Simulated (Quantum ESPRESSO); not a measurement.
Field gradients of Ca$_{3}$PN from a PBE PAW density (pw.x of a modified build of Quantum ESPRESSO, JTH datasets) with the all-electron reconstruction of Petrilli and co-workers, 25 Ha, k-mesh 5×5×5 through Γ:

```
Ca3NP
1.0
    4.71166     0.00000     0.00000
    0.00000     4.71166     0.00000
    0.00000     0.00000     4.71166
Ca P N
3 1 1
Cartesian
  2.35583   0.00000   2.35583
  0.00000   2.35583   2.35583
  2.35583   2.35583   0.00000
  0.00000   0.00000   0.00000
  2.35583   2.35583   2.35583
```
Geometry: a computed entry of the Materials Project; it was not checked against measured cells. It is Ca3PN in Pm-3m; whether this form has been observed was not checked. Stability against distortions was not tested.

Vzz is the sum of three terms, each taken along its main axis: the smooth valence density, the ions (nucleus and frozen core) with the augmentation charges of all other spheres, and the all-electron minus smooth density in the atom's own sphere. The split hangs on the datasets.  Cores are frozen. Ca had no test against all-electron runs.

```csv
site,smooth valence density,ions and other spheres,own sphere,Vzz (a.u.)
"Ca (atoms 1, 2, 3)",-0.269,0.258,___,___
```

Task: Fill in the missing entries.

Result: 
- Ca (atoms 1, 2, 3), own sphere: -1.131
- Ca (atoms 1, 2, 3), Vzz (a.u.): -1.142
